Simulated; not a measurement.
Input:

LaPd₃:
```yaml
crystal:
  lattice:
    - [4.23053, 0.00000, 0.00000]
    - [0.00000, 4.23053, 0.00000]
    - [0.00000, 0.00000, 4.23053]
  atoms:
    - { symbol: La, position: [0.00000, 0.00000, 0.00000] }
    - { symbol: Pd, position: [0.50000, 0.00000, 0.50000] }
    - { symbol: Pd, position: [0.00000, 0.50000, 0.50000] }
    - { symbol: Pd, position: [0.50000, 0.50000, 0.00000] }
```

This is the PBE-relaxed structure.

**Question.** All from plane-wave PAW PBE, unless another level is named. Give the formation energy from the elements (no fitted shifts).

**Answer.** -795 meV/atom.

**Question.** Predict the density of states at the Fermi level.

**Answer.** 0.26 states/eV per atom (mean over ±0.08 eV).

Space group Pm-3m (Cu3Au type). The workflow started from a Materials Project entry (that database holds measured and hypothetical structures alike); the Crystallography Open Database files this formula in space group No. 221, but the cells were not matched. Whether it is the stable phase at ambient conditions was not checked. The PBE relaxation kept the symmetry of its start; whether a distortion lowers the energy is not shown. The run is not spin-polarised. The references are the lowest solids computed at this level, not always the standard phases. Spin–orbit coupling is left out wherever it is not named.

Potentials: the later of the program's two PAW sets.
